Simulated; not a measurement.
An input:

Input:
```yaml
crystal:
  lattice:
    - [3.0941536822, -1.8567342389, 0.0]
    - [3.0941536822, 1.8567342389, 0.0]
    - [0.0, 0.0, 7.7943522715]
  atoms:
    - { symbol: Cl, position: [0.8623989398, 0.1376010602, 0.6134597964] }
    - { symbol: Cl, position: [0.1376010602, 0.8623989398, 0.3865402036] }
    - { symbol: Cl, position: [0.6376010602, 0.3623989398, 0.1134597964] }
    - { symbol: Cl, position: [0.3623989398, 0.6376010602, 0.8865402036] }
kpoints:
  mp_grid: { grid: [9, 9, 4] }
basis: { xc_grid: 2 }
hamiltonian:
  xc: lda
  pseudopotentials: { kind: paw }
scf:
  occupations: { method: gaussian, width: 0.01 }
relax:
  f_tol: 0.01
  max_steps: 60
  cell: { stress_tol: 0.008 }
output: { eigenvalues: true }
```

Problem. How many symmetry operations and irreducible k-points will the run report?

Solution. 8 operations, 75 of 324 k-points.

Problem. With a cutoff of 420 eV, how many plane waves at Γ?

Solution. 1755.

It took about 14 core-seconds (a rough figure) on shared server cores.

Space group Cmce (molecular I2 type). The cell was relaxed with LDA under the symmetry of its start. The substance is a gas or liquid at ambient conditions; this is its low-temperature solid. A crystal of weakly bound molecules computed without a dispersion correction: the cell and the soft elastic constants depend strongly on that.

Potentials: the later of the program's two PAW sets.

The program is a plane-wave DFT code.
